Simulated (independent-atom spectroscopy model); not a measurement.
X-ray reflectivity of IrO₂ / GaN

Model calculation of the specular X-ray reflectivity by Parratt recursion with Névot-Croce roughness and Henke factors; no beam divergence or background; θ is the grazing angle of incidence, not 2θ. Photon energy 6930.3 eV; layers from the top.

```csv
layer,density (g/cm³),thickness (nm),roughness of its top (nm)
IrO₂,10.21,3.35,0.17
GaN,6.15,substrate,0.45
```

```tsv
θ (°)	log₁₀ R
0.1	-0.02
0.15	-0.03
0.2	-0.04
0.25	-0.05
0.3	-0.07
0.35	-0.10
0.4	-0.33
0.45	-0.69
0.5	-0.90
0.55	-1.07
0.6	-1.21
0.65	-1.34
0.7	-1.46
0.75	-1.58
0.8	-1.69
0.85	-1.81
0.9	-1.92
0.95	-2.03
1	-2.15
1.05	-2.27
1.1	-2.39
1.15	-2.51
1.2	-2.63
1.25	-2.76
1.3	-2.89
1.35	-3.02
1.4	-3.14
1.45	-3.26
1.5	-3.37
1.55	-3.46
1.6	-3.54
1.65	-3.59
1.7	-3.63
1.75	-3.66
1.8	-3.67
1.85	-3.68
1.9	-3.69
1.95	-3.70
2	-3.71
2.05	-3.72
2.1	-3.74
2.15	-3.77
2.2	-3.80
2.25	-3.83
2.3	-3.86
2.35	-3.91
2.4	-3.95
2.45	-4.00
2.5	-4.05
2.55	-4.11
```

The reflectivity stays below one half from 0.4° on. Away from its ends the grid shows no minima deeper than 0.02 in log₁₀ R, and log₁₀ R is -4.1 at 2.55°.
